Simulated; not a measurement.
W (A15 (β-W type), space group No. 223) at seven volumes, the unnamed program at the PBEsol level (PAW), scaled uniformly. One row is withheld.

```tsv
V (Å³/atom)	P (GPa)
14.496	36.56
14.974	22.44
15.452	10.35
15.930	0.00
16.408	-8.84
16.886	?
17.364	-22.82
```

Q: Fit the shown pressures and predict the withheld one.

A: Third-order Birch–Murnaghan: P = (3/2)B₀(x^(7/2) − x^(5/2))[1 + (3/4)(B′ − 4)(x − 1)] with x = (V₀/V)^(2/3). Least squares on the six rows gives V₀ = 15.931 Å³/atom, B₀ = 317.6 GPa, B′ = 4.21. At V = 16.886, x = 0.9619 and P = -16.36 GPa. The run itself gave -16.39 GPa.

Space group Pm-3n (A15 (β-W type)). The workflow started from an entry of the Crystallography Open Database (COD), which files this formula under 6 space groups. It is not the phase usual at ambient conditions (space group No. 229). The cell was relaxed with PBEsol under the symmetry of its start; whether a distortion lowers the energy is not shown. No spin polarisation was allowed. Spin–orbit coupling is left out wherever it is not named.

Potentials: the earlier of the program's two PAW sets. The files were generated under PBE; for other functionals the program regenerates the frozen cores, and for LDA and PBEsol the local potential too.
